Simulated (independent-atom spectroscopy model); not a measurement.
# X-ray reflectivity of Hf / Al₂O₃

Calculated: specular X-ray reflectivity by Parratt recursion with Névot-Croce roughness and Henke factors; no beam divergence or background; θ is the grazing angle of incidence, not 2θ. Photon energy 10000 eV; layers from the top.

| layer | density (g/cm³) | thickness (nm) | roughness of its top (nm) |
| --- | --- | --- | --- |
| Hf | 12.43 | 7.51 | 0.24 |
| Al₂O₃ | 3.95 | substrate | 0.79 |

```csv
θ (°),log₁₀ R
0.1,-0.04
0.15,-0.07
0.2,-0.10
0.25,-0.20
0.3,-0.32
0.35,-0.49
0.4,-0.74
0.45,-1.07
0.5,-1.52
0.55,-2.06
0.6,-2.41
0.65,-2.34
0.7,-2.26
0.75,-2.27
0.8,-2.38
0.85,-2.56
0.9,-2.80
0.95,-3.07
1,-3.27
1.05,-3.33
1.1,-3.30
1.15,-3.28
1.2,-3.31
1.25,-3.39
1.3,-3.51
1.35,-3.66
1.4,-3.79
1.45,-3.89
1.5,-3.95
1.55,-3.99
1.6,-4.02
1.65,-4.06
1.7,-4.12
1.75,-4.20
1.8,-4.28
1.85,-4.36
1.9,-4.43
1.95,-4.49
2,-4.55
2.05,-4.60
2.1,-4.65
2.15,-4.70
2.2,-4.76
2.25,-4.82
2.3,-4.88
2.35,-4.94
2.4,-5.00
2.45,-5.05
2.5,-5.11
2.55,-5.16
```

The reflectivity stays below one half from 0.3° on. Away from its ends the grid shows 2 minima deeper than 0.02 in log₁₀ R, and log₁₀ R is -5.2 at 2.55°.
